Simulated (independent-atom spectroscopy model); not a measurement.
# Ion backscattering of Cs₃V₂Cl₉

Material: Cs₃V₂Cl₉, density 3.257 g/cm³ (from a DFT-relaxed cell). Calculated for a thin film: kinematic factor at the mean atomic weight, Rutherford cross section in the laboratory frame with L'Ecuyer screening, area = atoms × cross section. Energy loss, isotope splitting and nuclear resonances are left out, resolution is ideal, and atoms about as light as the ion give no peak.

Input settings:

```yaml
task: "rbs"
elements: ["Cs", "V", "Cl"]
counts: [3, 2, 9]
density: 3.257   # g/cm^3
ion: "He"
ion_energy: 1.0   # MeV
scattering_angle: 160   # deg
```

Conditions: 1 MeV ⁴He ions, scattering angle 160°.

```
energy (keV)  assignment  relative intensity  kinematic factor  cross section (b/sr)
         644          Cl                28.5            0.6441                  1.55
         737           V                11.7            0.7368                  2.86
         890          Cs               100.0            0.8897                  16.3
```
